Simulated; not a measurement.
MoSe₂ (2H-MoS2 type, space group P6_3/mmc)

```
CELL_PARAMETERS angstrom
      3.30541     0.00000     0.00000
     -1.65270     2.86257     0.00000
      0.00000     0.00000    13.09573
ATOMIC_POSITIONS crystal
  Mo 0.33333 0.66667 0.25000
  Mo 0.66667 0.33333 0.75000
  Se 0.33333 0.66667 0.62344
  Se 0.66667 0.33333 0.12344
  Se 0.66667 0.33333 0.37656
  Se 0.33333 0.66667 0.87656
```

The volume is varied about the relaxed value V₀ at fixed cell shape. The atoms relax within the cell's symmetry.

The numbers are results of r2SCAN+rVV10 (plane waves to 500 eV, PAW, scalar-relativistic), not measurements. k mesh 11×11×3 (Γ-centred), Fermi-Dirac smearing 0.05 eV. Energies are smeared free energies. Stress and pressure are positive under compression. With the shape held, the modulus is that of even scaling; a crystal free to change shape is softer. MoSe2 is run without spin polarisation. MoSe2 was relaxed with its symmetry unable to fall. ΔE is measured from the relaxed starting cell.

| V (Å³/atom) | ΔE (meV/atom) |
|---|---|
| 19.413 | 15.9 |
| 19.619 | withheld |
| 19.826 | 6.8 |
| 20.032 | 3.7 |
| 20.239 | 1.6 |
| 20.445 | 0.4 |
| 20.652 | 0.0 |
| 20.858 | 0.4 |
| 21.065 | 1.5 |
| 21.271 | 3.4 |
| 21.478 | 5.9 |
| 21.684 | 9.1 |
| 21.891 | 12.9 |

**Question.** Fit a third-order Birch-Murnaghan form (E₀, V₀, B₀, B₀′ free) to the given rows and predict ΔE at V = 19.619.

**Answer.** Least squares on the 12 given rows: ΔE = E₀ + (9V₀B₀/16)·y²·[2 + (B₀′ − 4)y], y = (V₀/V)^(2/3) − 1, with V₀ = 20.650 Å³/atom, B₀ = 61.60 GPa (160.2 GPa = 1 eV/Å³; the term in eV is multiplied by 1000), B₀′ = 4.39, E₀ = -0.02 meV/atom; root-mean-square residual 0.02 meV/atom. At 19.619 the fit gives 10.8 meV/atom; the calculation gives 10.8 meV/atom, the same to the digits shown. For the pressure the fit gives 3.53 GPa against the computed 3.54 GPa.

(A scan under strain: stresses follow from slopes of the energy per volume, elastic moduli from its curvatures.)
